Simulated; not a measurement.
BaSrTi$_{2}$O$_{6}$:
```yaml
crystal:
  lattice:
    - [0.00000, 3.95243, 3.95243]
    - [3.95243, 0.00000, 3.95243]
    - [3.95243, 3.95243, 0.00000]
  atoms:
    - { symbol: Sr, position: [0.00000, 0.00000, 0.00000] }
    - { symbol: Ti, position: [0.25000, 0.25000, 0.25000] }
    - { symbol: O, position: [0.00000, 0.00000, 0.50000] }
    - { symbol: O, position: [0.00000, 0.50000, 0.00000] }
    - { symbol: O, position: [0.50000, 0.00000, 0.00000] }
    - { symbol: Ba, position: [0.50000, 0.50000, 0.50000] }
    - { symbol: Ti, position: [0.75000, 0.75000, 0.75000] }
    - { symbol: O, position: [0.50000, 0.50000, 0.00000] }
    - { symbol: O, position: [0.50000, 0.00000, 0.50000] }
    - { symbol: O, position: [0.00000, 0.50000, 0.50000] }
```

Relaxed with r²SCAN.

Problem. Give charges and volumes of the independent atoms from Bader basins, DFT-r²SCAN with PAW potentials.

Solution. 

| atom | Bader charge (e) | Bader volume (Å³) |
|---|---|---|
| Sr1 | +1.64 | 15.9 |
| Ti2 | +2.33 | 6.8 |
| O3 | -1.31 | 12.4 |
| Ba6 | +1.57 | 19.7 |

Space group Fm-3m. The start of the workflow was typed in or built on a structure type; neither database checked (COD, Materials Project) lists it. Whether it is the stable phase at ambient conditions was not checked. The cell was relaxed with r²SCAN under the symmetry of its start; whether a distortion lowers the energy is not shown. The workflow began spin-polarised and lost its moments. Scalar-relativistic: spin–orbit coupling is off unless named, which matters more the heavier the elements.

Potentials: the later of the program's two PAW sets.
